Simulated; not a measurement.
Input and command of a calculation (plane waves; scalar-relativistic PAW potentials unless the input names others):

```yaml
crystal:
  lattice:
    - [4.4113098459, 0.0, 0.0]
    - [0.0, 4.4113098459, 0.0]
    - [0.0, 0.0, 8.4996408463]
  atoms:
    - { symbol: "Y", position: [0.5, 0.0, 0.3089254451] }
    - { symbol: "Y", position: [0.0, 0.5, 0.6910745549] }
    - { symbol: Sn, position: [0.0, 0.0, 0.0] }
    - { symbol: Sn, position: [0.5, 0.5, 0.0] }
    - { symbol: Sn, position: [0.5, 0.0, 0.6756611616] }
    - { symbol: Sn, position: [0.0, 0.5, 0.3243388384] }
basis:
  ecutwfc: 420
kpoints:
  mp_grid: { grid: [8, 8, 6] }
hamiltonian:
  xc: pbe
scf:
  occupations: { method: gaussian, width: 0.1 }
  max_iter: many
output:
  forces: true
  eigenvalues: true
  stress: true
```

```bash
dft run input.yaml --threads 1 --pin off --max-ram 2560MiB --backend cpu --events-out ev --progress --plain --runs-dir out
```

Task: Will this input run?

Result: The program refuses it, because of a value of the wrong type (scf.max_iter: not typed → "many"). Without that key it is accepted.

Abridged log:
```
Error: YAML parse error: error: line 21 column 13: invalid u64
  --> <input>:21:13
   |
19 | scf:
20 |   occupations: { method: gaussian, width: 0.1 }
21 |   max_iter: many
   |             ^ invalid u64
22 | output:
23 |   forces: true
   |
```